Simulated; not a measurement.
Ta2O5:
```cif
data_O5Ta2
_chemical_formula_sum 'Ta2 O5'
_space_group_name_H-M_alt 'Pmmm'
_space_group_IT_number 47
_space_group_name_Hall '-P 2 2'
_cell_length_a 3.66538
_cell_length_b 3.85670
_cell_length_c 6.45478
_cell_angle_alpha 90.000
_cell_angle_beta 90.000
_cell_angle_gamma 90.000
loop_
_space_group_symop_operation_xyz
  'x, y, z'
  '-x, -y, -z'
  '-x, -y, z'
  'x, y, -z'
  'x, -y, -z'
  '-x, y, z'
  '-x, y, -z'
  'x, -y, z'
loop_
_atom_site_label
_atom_site_type_symbol
_atom_site_symmetry_multiplicity
_atom_site_Wyckoff_symbol
_atom_site_fract_x
_atom_site_fract_y
_atom_site_fract_z
_atom_site_occupancy
Ta1 Ta 1 d 0.50000 0.00000 0.50000 1
Ta2 Ta 1 a 0.00000 0.00000 0.00000 1
O1 O 1 h 0.50000 0.50000 0.50000 1
O2 O 2 q 0.00000 0.00000 0.32034 1
O3 O 1 e 0.00000 0.50000 0.00000 1
O4 O 1 b 0.50000 0.00000 0.00000 1
```

Relaxed at zero pressure with DFT-r²SCAN with PAW potentials.

Problem. The volume is lowered by 6 % and shape and atoms relax at that volume. What pressure results, and how do the axes share the change?

Solution. 15.3 GPa; a -1.1 %, b -1.4 %, c -3.5 %; the energy rises by 35 meV/atom.

Problem. Give the new structure.

Solution. 
Space group Pmmm (No. 47); a = 3.624 Å, b = 3.801 Å, c = 6.227 Å, α = 90.00°, β = 90.00°, γ = 90.00°

```tsv
atom	site	symmetry	x	y	z
Ta	1d	mmm	0.5000	0.0000	0.5000
Ta	1a	mmm	0.0000	0.0000	0.0000
O	1h	mmm	0.5000	0.5000	0.5000
O	2q	mm2	0.0000	0.0000	0.3215
O	1e	mmm	0.0000	0.5000	0.0000
O	1b	mmm	0.5000	0.0000	0.0000
```

The phase is kept; no other phase was compared at this pressure.

The workflow started from a Materials Project entry (that database holds measured and hypothetical structures alike); the Crystallography Open Database copy checked does not list it. COD files the formula under space group No. 49. Whether it is the stable phase at ambient conditions was not checked. The r²SCAN relaxation kept the symmetry of its start. At this level the phase is dynamically unstable (imaginary phonons). No spin polarisation was allowed. Scalar-relativistic: spin–orbit coupling is off unless named, which matters more the heavier the elements.

Potentials: the earlier of the program's two PAW sets. The files were generated under PBE; for other functionals the program regenerates the frozen cores, and for LDA and PBEsol the local potential too.
